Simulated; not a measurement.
AlGa₃N₄:
Space group Pm (No. 6); a = 5.142 Å, b = 3.165 Å, c = 5.478 Å, α = γ = 90.00°, β = 90.04°

```tsv
atom	site	symmetry	x	y	z
Al	1b	m	0.0006	0.5000	0.6674
Ga	1b	m	0.4991	0.5000	0.3349
Ga	1a	m	0.4990	0.0000	0.8315
Ga	1a	m	0.9998	0.0000	0.1662
N	1b	m	0.1196	0.5000	0.3401
N	1a	m	0.1176	0.0000	0.8264
N	1a	m	0.6204	0.0000	0.1662
N	1b	m	0.6312	0.5000	0.6673
```

Relaxed at zero pressure with the unnamed program at the PBEsol level (PAW).

Q: The volume is raised by 9 % and shape and atoms relax at that volume. What pressure results, and how do the axes share the change?

A: -13.8 GPa; a 3.0 %, b 2.9 %, c 2.9 %; the energy rises by 46 meV/atom.

Q: The gap sampled on the k-mesh is 2.36 eV before. And after?

A: 1.77 eV.

Q: Give the new structure.

A: 
Space group Pm (No. 6); a = 5.294 Å, b = 3.256 Å, c = 5.638 Å, α = γ = 90.00°, β = 90.03°

```csv
atom,site,symmetry,x,y,z
Al,1b,m,0.0003,0.5000,0.6672
Ga,1b,m,0.4992,0.5000,0.3347
Ga,1a,m,0.4993,0.0000,0.8317
Ga,1a,m,0.9997,0.0000,0.1664
N,1b,m,0.1198,0.5000,0.3402
N,1a,m,0.1176,0.0000,0.8263
N,1a,m,0.6205,0.0000,0.1663
N,1b,m,0.6310,0.5000,0.6671
```

The phase is kept; no other phase was compared at this pressure.

The first step of the workflow began from a Materials Project structure, measured or hypothetical; the Crystallography Open Database copy checked does not list it. With Al and Ga taken as one species the cell has the higher symmetry P6_3mc, so it may be an ordered model of a mixed-site phase. Whether it is the stable phase at ambient conditions was not checked. The cell was relaxed with PBEsol under the symmetry of its start; of distortions, only those at the zone centre were tested. Scalar-relativistic: spin–orbit coupling is off unless named, which matters more the heavier the elements.

Potentials: the later of the program's two PAW sets.
